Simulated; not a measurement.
Si$_{3}$Ge:
```xyz
4
Lattice="3.8811 0.0000 0.0000 0.0000 3.8811 0.0000 0.0000 0.0000 5.4782" Properties=species:S:1:pos:R:3 pbc="T T T"
Si     1.9406     0.0000     4.1370
Si     0.0000     0.0000     0.0000
Si     0.0000     1.9406     1.3412
Ge     1.9406     1.9406     2.7391
```

The unnamed program at the PBEsol level (PAW) gives a gap of 0.25 eV without spin–orbit coupling, maximum at Γ, minimum at M.

Problem. What happens when spin–orbit coupling is switched on?

Solution. The gap shrinks by 0.04 eV, to 0.21 eV; maximum at Γ, minimum at M.

Problem. Give the electron effective mass with spin–orbit coupling.

Solution. 0.18, 0.40, 0.40 mₑ (principal values).

Problem. Give the hole effective mass with spin–orbit coupling.

Solution. 0.16, 0.16, 0.24 mₑ (principal values).

Space group P-4m2. The start of the workflow was typed in or built on a structure type; neither database checked (COD, Materials Project) lists it. Whether it is the stable phase at ambient conditions was not checked. The cell was relaxed with PBEsol under the symmetry of its start; of distortions, only those at the zone centre were tested.

Potentials: the earlier of the program's two PAW sets. The files were generated under PBE; for other functionals the program regenerates the frozen cores, and for LDA and PBEsol the local potential too.
